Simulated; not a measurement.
Input:

Input:
```yaml
crystal:
  lattice:
    - [5.7204972498, 0.0, 0.0]
    - [0.0, 8.3387294802, 0.0]
    - [0.0, 0.0, 13.121361558]
  atoms:
    - { symbol: La, position: [0.3230761114, 0.7522817076, 0.75] }
    - { symbol: La, position: [0.6769238886, 0.2477182924, 0.25] }
    - { symbol: La, position: [0.3230761114, 0.7477182924, 0.25] }
    - { symbol: La, position: [0.6769238886, 0.2522817076, 0.75] }
    - { symbol: La, position: [0.162502498, 0.0998038645, 0.4053022069] }
    - { symbol: La, position: [0.837497502, 0.9001961355, 0.5946977931] }
    - { symbol: La, position: [0.837497502, 0.9001961355, 0.9053022069] }
    - { symbol: La, position: [0.162502498, 0.0998038645, 0.0946977931] }
    - { symbol: La, position: [0.162502498, 0.4001961355, 0.5946977931] }
    - { symbol: La, position: [0.837497502, 0.5998038645, 0.4053022069] }
    - { symbol: La, position: [0.837497502, 0.5998038645, 0.0946977931] }
    - { symbol: La, position: [0.162502498, 0.4001961355, 0.9053022069] }
    - { symbol: Ga, position: [0.8129547139, 0.6051378081, 0.75] }
    - { symbol: Ga, position: [0.1870452861, 0.3948621919, 0.25] }
    - { symbol: Ga, position: [0.8129547139, 0.8948621919, 0.25] }
    - { symbol: Ga, position: [0.1870452861, 0.1051378081, 0.75] }
    - { symbol: Ga, position: [0.6472335092, 0.25, 0.0] }
    - { symbol: Ga, position: [0.3527664908, 0.75, 0.0] }
    - { symbol: Ga, position: [0.3527664908, 0.75, 0.5] }
    - { symbol: Ga, position: [0.6472335092, 0.25, 0.5] }
    - { symbol: Ni, position: [0.3961153058, 0.4643375321, 0.4127455002] }
    - { symbol: Ni, position: [0.6038846942, 0.5356624679, 0.5872544998] }
    - { symbol: Ni, position: [0.6038846942, 0.5356624679, 0.9127455002] }
    - { symbol: Ni, position: [0.3961153058, 0.4643375321, 0.0872544998] }
    - { symbol: Ni, position: [0.3961153058, 0.0356624679, 0.5872544998] }
    - { symbol: Ni, position: [0.6038846942, 0.9643375321, 0.4127455002] }
    - { symbol: Ni, position: [0.6038846942, 0.9643375321, 0.0872544998] }
    - { symbol: Ni, position: [0.3961153058, 0.0356624679, 0.9127455002] }
kpoints:
  mp_grid: { grid: [7, 5, 3] }
hamiltonian:
  xc: r2scan
  pseudopotentials: { kind: paw }
scf:
  occupations: { method: gaussian, width: 0.1 }
relax:
  f_tol: 0.01
  max_steps: 60
  cell: { stress_tol: 0.008 }
output: { eigenvalues: true }
```

Output (shortened):

```
Pseudopotential: La, paw, valence charge 11
Pseudopotential: Ga, paw, valence charge 13
Pseudopotential: Ni, paw, valence charge 18
Functional definition: r2SCAN
Crystal: 28 atoms, lattice volume = 625.911 Å³
Basis set: ecut = 500 eV, 15901 PW (Γ), exchange–correlation on 180×256×384 points (64 copies of the dense FFT grid, shifted against one another)
Bands: 228, of which v1, the nominal top of the filled ones, is band 190 counted from 1 (189 counted from 0)
Symmetry: 8 space group operations
Space group: Pbcm (ITA 57), of the structure as read, at distance tolerance 8.6e-5 Å
k-points: 24 of 105
SCF 1 converged in 15 iterations: F = -152275.588122 eV  dr2 = 6.40e-8
relax step   1: F+E_penalty+E_count = -152275.58812238 eV  Δ(F+E_penalty+E_count) = +0.000e0 eV  max|allowed force component| = 1.042e-2 eV/Å  Δτ_max = 0.0000 Å  P = -0.019 GPa  Ω = 625.911 Å³  (15 SCF iters, dr2 threshold 1.00e-7 eV, accepted)
Crystal: 28 atoms, lattice volume = 625.741 Å³
Basis set: ecut = 500 eV, 15921 PW (Γ), exchange–correlation on 180×256×384 points (64 copies of the dense FFT grid, shifted against one another)
SCF 2 converged in 10 iterations: F = -152275.588530 eV  dr2 = 7.68e-9
relax step   2: F+E_penalty+E_count = -152275.58853015 eV  Δ(F+E_penalty+E_count) = -4.078e-4 eV  max|allowed force component| = 1.100e-2 eV/Å  Δτ_max = 0.0052 Å  P = -0.006 GPa  Ω = 625.741 Å³  energy of the carried Pulay correction = +7.427e-5 eV  (10 SCF …
Crystal: 28 atoms, lattice volume = 625.757 Å³
Basis set: ecut = 500 eV, 15913 PW (Γ), exchange–correlation on 180×256×384 points (64 copies of the dense FFT grid, shifted against one another)
SCF 3 converged in 10 iterations: F = -152275.588694 eV  dr2 = 7.04e-10
relax step   3: F+E_penalty+E_count = -152275.58869400 eV  Δ(F+E_penalty+E_count) = -1.638e-4 eV  max|allowed force component| = 3.331e-3 eV/Å  Δτ_max = 0.0021 Å  P = +0.002 GPa  Ω = 625.757 Å³  energy of the carried Pulay correction = +6.716e-5 eV  (10 SCF …
Crystal: 28 atoms, lattice volume = 625.757 Å³
SCF 4 converged in 8 iterations: F = -152275.588649 eV  dr2 = 8.07e-13
relax step   4: F+E_penalty+E_count = -152275.58864885 eV  Δ(F+E_penalty+E_count) = +4.515e-5 eV  max|allowed force component| = 3.329e-3 eV/Å  Δτ_max = 0.0000 Å  P = +0.002 GPa  Ω = 625.757 Å³  stress off target by 4.20e-3 GPa  SCF on the basis re-selected …
SCF converged after 8 iterations
Stability not checked: this state was not tested for a lower state beside it, because too few of the mixer's solves of this state at the end of the SCF gave a …
Free energy (F): -152275.588649 eV
Harris-Foulkes:  -152275.588649 eV  (|F-HF|=2.91e-11)
Internal energy: -152275.506086 eV  (E = F + TS)
E sigma→0 (E₀):  -152275.547367 eV
Entropy (-TS):   -0.082563 eV (-2.949 meV/atom)
Fermi energy:    12.783467 eV
--- Per-component energies (eV) ---
  E_band       = -3538.215441
  E_kinetic    = 5524.936590
  E_local      = -61416.491838  (includes V_loc(G=0)·N_el)
  E_nonlocal   = 9667.958677
  E_hartree    = 27246.554057
  E_xc         = -2723.580600
  E_vxc        = -3352.445657  (∫ρ·V_xc dr)
  E_paw        = -94441.488899  (= ΣΔE_a)
  E_vpaw       = -8651.527829  (= ΣTr[D̂ρ^β])
  E_aug_tail   = 0.001555  (compensation charges beyond the density's cutoff)
  E_vtau       = 196.244864  (kinetic-family band-sum trace: ∫τ·v_τ [+ j·A + Jᵃ·Aᵃ] dr)
  E_ewald      = -36126.592669
  E_core_change = -6.802959  (= ΣΔE_core)
  E_smearing   = -0.082563  (= −TS)
  E_closure    = 0.000000  (closes the sum)
  Σ components = -152275.588649   (vs F -152275.588649, Δ=0.00e0)
--- Forces (eV/Å), atoms counted from 1 ---
  atom   1  La    -0.00075970     0.00332945     0.00000000
  atom   2  La     0.00075970    -0.00332945     0.00000000
  atom   3  La    -0.00075970    -0.00332945     0.00000000
  atom   4  La     0.00075970     0.00332945     0.00000000
  atom   5  La     0.00029939     0.00110302     0.00202735
  atom   6  La    -0.00029939    -0.00110302    -0.00202735
  atom   7  La    -0.00029939    -0.00110302     0.00202735
  atom   8  La     0.00029939     0.00110302    -0.00202735
  atom   9  La     0.00029939    -0.00110302    -0.00202735
  atom  10  La    -0.00029939     0.00110302     0.00202735
  atom  11  La    -0.00029939     0.00110302    -0.00202735
  atom  12  La     0.00029939    -0.00110302     0.00202735
  atom  13  Ga    -0.00187910     0.00007906     0.00000000
  atom  14  Ga     0.00187910    -0.00007906     0.00000000
  atom  15  Ga    -0.00187910    -0.00007906     0.00000000
  atom  16  Ga     0.00187910     0.00007906     0.00000000
  atom  17  Ga    -0.00040730     0.00000000     0.00000000
  atom  18  Ga     0.00040730     0.00000000     0.00000000
  atom  19  Ga     0.00040730     0.00000000     0.00000000
  atom  20  Ga    -0.00040730     0.00000000     0.00000000
  atom  21  Ni    -0.00286620     0.00168152    -0.00252810
  atom  22  Ni     0.00286620    -0.00168152     0.00252810
  atom  23  Ni     0.00286620    -0.00168152    -0.00252810
  atom  24  Ni    -0.00286620     0.00168152     0.00252810
  atom  25  Ni    -0.00286620    -0.00168152     0.00252810
  atom  26  Ni     0.00286620     0.00168152    -0.00252810
  atom  27  Ni     0.00286620     0.00168152     0.00252810
  atom  28  Ni    -0.00286620    -0.00168152    -0.00252810
  max |Σ_I F_I| component: 1.21e-17 eV/Å
--- Stress (GPa, compression-positive) ---
        0.002373       0.000000       0.000000
        0.000000       0.000249       0.000000
        0.000000       0.000000       0.004201
  P = ⅓ Tr σ = 0.0023 GPa (0.023 kbar)
--- Band table (eV; the first three rows and the last of 24) ---
  k-point 0: bands = ["-93.8587", "-93.8587", "-93.8587", "-93.8587", "-93.8562", "-93.8562", "-93.8562", "-93.8562", "-52.8265", "-52.8264", "-52.8264", "-52.8264", "-52.8225", "-52.8224", "-52.8224", "-52.8224", "-52.8171", "-52.8171", "-52.8171", …
  k-point 1: bands = ["-93.8587", "-93.8587", "-93.8587", "-93.8587", "-93.8562", "-93.8562", "-93.8562", "-93.8562", "-52.8265", "-52.8264", "-52.8264", "-52.8264", "-52.8225", "-52.8224", "-52.8224", "-52.8224", "-52.8171", "-52.8171", "-52.8171", …
  k-point 2: bands = ["-93.8587", "-93.8587", "-93.8587", "-93.8587", "-93.8562", "-93.8562", "-93.8562", "-93.8562", "-52.8265", "-52.8264", "-52.8264", "-52.8264", "-52.8225", "-52.8224", "-52.8224", "-52.8224", "-52.8171", "-52.8171", "-52.8171", …
  k-point 23: bands = ["-93.8587", "-93.8587", "-93.8587", "-93.8587", "-93.8562", "-93.8562", "-93.8562", "-93.8562", "-52.8264", "-52.8264", "-52.8264", "-52.8264", "-52.8224", "-52.8224", "-52.8224", "-52.8224", "-52.8171", "-52.8171", "-52.8171", …
--- Relaxed structure (3 steps of the walk, 3 accepted, 1 SCFs on fresh bases) ---
  F+E_penalty+E_count = -152275.58864885 eV   max|allowed force component| = 3.329e-3 eV/Å   (the final SCF, on the basis selected at the relaxed cell)
  cell:  # Å, volume = 625.7571 Å³
    - [5.724637674662591, 0.0, -2.8757906898712666e-19]
    - [0.0, 8.329136019458508, 0.0]
    - [-6.5963303117137925e-19, 0.0, 13.123747371761128]
  atoms:
    - { symbol: La, position: [0.3227715524036449, 0.7521708672400099, 0.7499999999999998] }
    - { symbol: La, position: [0.677228447596355, 0.2478291327599901, 0.24999999999999997] }
    - { symbol: La, position: [0.3227715524036449, 0.7478291327599901, 0.24999999999999997] }
    - { symbol: La, position: [0.677228447596355, 0.25217086724000987, 0.7499999999999998] }
    - { symbol: La, position: [0.1627549471206409, 0.09934368818012697, 0.405378728588287] }
    - { symbol: La, position: [0.837245052879359, 0.900656311819873, 0.5946212714117131] }
    - { symbol: La, position: [0.837245052879359, 0.900656311819873, 0.9053787285882869] }
    - { symbol: La, position: [0.1627549471206409, 0.09934368818012697, 0.09462127141171296] }
    - { symbol: La, position: [0.1627549471206409, 0.40065631181987305, 0.5946212714117131] }
    - { symbol: La, position: [0.837245052879359, 0.5993436881801271, 0.405378728588287] }
    - { symbol: La, position: [0.837245052879359, 0.5993436881801271, 0.09462127141171296] }
    - { symbol: La, position: [0.1627549471206409, 0.40065631181987305, 0.9053787285882869] }
    - { symbol: Ga, position: [0.8128049449198628, 0.6054820441166421, 0.7499999999999998] }
    - { symbol: Ga, position: [0.1871950550801372, 0.39451795588335786, 0.24999999999999997] }
    - { symbol: Ga, position: [0.8128049449198628, 0.8945179558833578, 0.24999999999999997] }
    - { symbol: Ga, position: [0.1871950550801372, 0.10548204411664211, 0.7499999999999998] }
    - { symbol: Ga, position: [0.6471752832660177, 0.24999999999999997, 0.0] }
    - { symbol: Ga, position: [0.3528247167339822, 0.7499999999999999, 0.0] }
    - { symbol: Ga, position: [0.3528247167339822, 0.7499999999999999, 0.49999999999999994] }
    - { symbol: Ga, position: [0.6471752832660177, 0.24999999999999997, 0.49999999999999994] }
    - { symbol: Ni, position: [0.39594705706715466, 0.4643345801235544, 0.4126844794197116] }
    - { symbol: Ni, position: [0.6040529429328453, 0.5356654198764456, 0.5873155205802884] }
    - { symbol: Ni, position: [0.6040529429328453, 0.5356654198764456, 0.9126844794197115] }
    - { symbol: Ni, position: [0.39594705706715466, 0.4643345801235544, 0.08731552058028842] }
    - { symbol: Ni, position: [0.39594705706715466, 0.03566541987644558, 0.5873155205802884] }
    - { symbol: Ni, position: [0.6040529429328453, 0.9643345801235542, 0.4126844794197116] }
    - { symbol: Ni, position: [0.6040529429328453, 0.9643345801235542, 0.08731552058028842] }
    - { symbol: Ni, position: [0.39594705706715466, 0.03566541987644558, 0.9126844794197115] }
```

Cost: about 30 core-minutes (a rough figure) on shared cores.

The first step of the workflow began from a Materials Project structure, measured or hypothetical; the Crystallography Open Database copy checked does not list it. Its standing as an ambient phase is unchecked. Symmetry was held in the r²SCAN relaxation; whether a distortion lowers the energy is not shown. No spin polarisation was allowed. Spin–orbit coupling is left out wherever it is not named.

Potentials: the later of the program's two PAW sets.

The program is a plane-wave DFT code.
